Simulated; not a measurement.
Starting cell, NbP (NbAs type, space group I4_1md):

```yaml
crystal:
  lattice:
    - [-1.67354, 1.67354, 5.71338]
    - [1.67354, -1.67354, 5.71338]
    - [1.67354, 1.67354, -5.71338]
  atoms:
    - { symbol: Nb, position: [0.99928, 0.99928, 0.00000] }
    - { symbol: Nb, position: [0.74928, 0.24928, 0.50000] }
    - { symbol: P, position: [0.41672, 0.41672, 0.00000] }
    - { symbol: P, position: [0.16672, 0.66672, 0.50000] }
```

In this cell atom 1 (Nb, nearest neighbour P at 2.542 Å; its periodic images, 3.3 Å or more away, move with it) is moved by s along Cartesian z, unit vector (0.000, 0.000, 1.000); all other atoms and the cell stay fixed.

Calculation: PBE (plane waves to 420 eV, PAW, scalar-relativistic). k mesh 16×16×16 (Γ-centred), Fermi-Dirac smearing 0.05 eV. With partly filled bands, energies and forces of such displacements shift with the k mesh and the smearing. F∥ is the force on the atom along that direction. At this level the bands of NbP touch or barely overlap. NbP is run without spin polarisation. NbP was placed on the NbAs prototype; in this space group it isn't among the measured cells at hand, so whether it has been observed is unchecked. NbP was relaxed with its symmetry unable to fall.

```tsv
s (Å)	F∥ (eV/Å)
-0.510	5.076
-0.408	4.693
-0.306	3.918
-0.204	2.889
-0.102	1.565
0.000	0.000
0.102	-1.750
0.204	-3.621
0.306	-5.597
0.408	-7.727
0.510	-10.015
```

Question: What is the force constant k = d²E/ds² of this move at s = 0?

Answer: 16.3 eV/Å². The forces along the line at the two nearest points give (1.565 − (-1.750)) / (2·0.102) = 16.25 eV/Å²; the next pair corrects for the finite step.

(A displaced cell: forces are minus the slopes of the energy, force constants its curvatures, and phonons follow from these.)
